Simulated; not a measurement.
A distorted cell of NbAu2 (space group P6/mmm):

```
CELL_PARAMETERS angstrom
      4.60591     0.00000     0.00000
     -2.30295     3.98883     0.00000
      0.00000     0.00000     2.82783
ATOMIC_POSITIONS crystal
  Nb 0.00000 0.00000 0.00000
  Au 0.66667 0.33333 0.50000
  Au 0.33333 0.66667 0.50000
```

The numbers are results of PBE (plane waves to 420 eV, PAW, scalar-relativistic), not measurements. k mesh 12×12×17 (Γ-centred), Fermi-Dirac smearing 0.05 eV. The energy includes the smearing's −TS. Compression counts positive. With partly filled bands, the response to shear is sensitive to the k mesh, so small differences along c/a are uncertain. NbAu2 is run without spin polarisation. NbAu2 was relaxed with its symmetry unable to fall. Spin-orbit coupling is left out, though Au is heavy.

Question: What is the stress tensor (GPa)?

Answer: 
```
    6.3      0.0      0.0
    0.0      6.3      0.0
    0.0      0.0     -3.9
```
The pressure, a third of the trace, is 2.9 GPa.

Question: It is the relaxed cell deformed to V/V₀ = 0.987, (c/a)/(c/a)₀ = 1.040, c along z, fractional positions held. What is its energy relative to the relaxed cell?

Answer: 17 meV/atom.

(Under strain, the slope of the energy per volume gives the stress and its curvature an elastic modulus.)
